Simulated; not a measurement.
WS₂:
```
WS2
1.0
    3.20019     0.00000     0.00000
    0.00000     5.72048     0.00000
    0.00000     0.00000    33.00000
W S
2 4
Direct
  0.75000   0.19869   0.50216
  0.25000   0.80131   0.49784
  0.25000   0.08461   0.55286
  0.75000   0.57989   0.54028
  0.75000   0.91539   0.44714
  0.25000   0.42011   0.45972
```
Free-standing layer in the xy plane with vacuum along z and no interaction between images.

Relaxed with PBE. Special points in fractions of this cell's reciprocal vectors: Γ (0.000, 0.000, 0.000); X (0.500, 0.000, 0.000); S (0.500, 0.500, 0.000); Y (0.000, 0.500, 0.000).

Q: List the band energies nearest the Fermi level at these points for plane-wave PAW PBE with spin–orbit coupling.

A: In eV from the Fermi level; about four levels below and three above (degenerate sets whole), none deeper than 8.9 eV; points with the same levels are listed once.

```tsv
k	below	above
Γ	-0.45 -0.45 -0.40 -0.40	0.03 0.03 0.18 0.18
X	-1.22 -1.22 -1.22 -1.22	2.44 2.44 2.44 2.44
S	-0.91 -0.91 -0.91 -0.91	2.35 2.35 2.35 2.35
Y	-0.91 -0.91 -0.56 -0.56	0.15 0.15 0.52 0.52
```

Space group P2_1/m (1T′-type). The layer was typed in or built on a layer type; whether it exists free-standing was not checked. Symmetry was held in the PBE relaxation; whether a distortion lowers the energy is not shown. No spin polarisation was allowed.

Potentials: the later of the program's two PAW sets.
